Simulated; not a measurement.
CeO₂:
```
CeO2
1.0
    0.00000     2.67933     2.67933
    2.67933     0.00000     2.67933
    2.67933     2.67933     0.00000
Ce O
1 2
Direct
  0.00000   0.00000   0.00000
  0.25000   0.25000   0.25000
  0.75000   0.75000   0.75000
```

Relaxed with LDA. Special points in fractions of this cell's reciprocal vectors: Γ (0.000, 0.000, 0.000); X (0.500, 0.000, 0.500); U (0.625, 0.250, 0.625); K (0.375, 0.375, 0.750); L (0.500, 0.500, 0.500); W (0.500, 0.250, 0.750).

Q: List the band energies nearest the valence-band maximum at these points for LDA in a plane-wave PAW code.

A: In eV from the valence-band maximum; about four levels below and three above (degenerate sets whole), none deeper than 8.9 eV; points with the same levels are listed once.

```tsv
k	below	above
Γ	-4.13 -4.13 -4.13 -0.70 -0.70 -0.70	2.36 2.36 2.36
X	-1.21 -1.21 -0.90 -0.90 -0.71	2.04 2.19 2.19
U	-1.56 -1.34 -0.85 -0.36	2.11 2.22 2.23
L	-1.33 -1.30 -0.85 -0.85	2.02 2.22 2.22
W	-1.12 -1.12 -0.83 -0.77	2.10 2.24 2.24
```

Space group Fm-3m (fluorite). Symmetry was held in the LDA relaxation; phonons on a q-mesh show no instability. The run is not spin-polarised. The 4f shell is in the valence. No Hubbard U is applied. Scalar-relativistic: spin–orbit coupling is off unless named, which matters more the heavier the elements.

Potentials: the later of the program's two PAW sets.
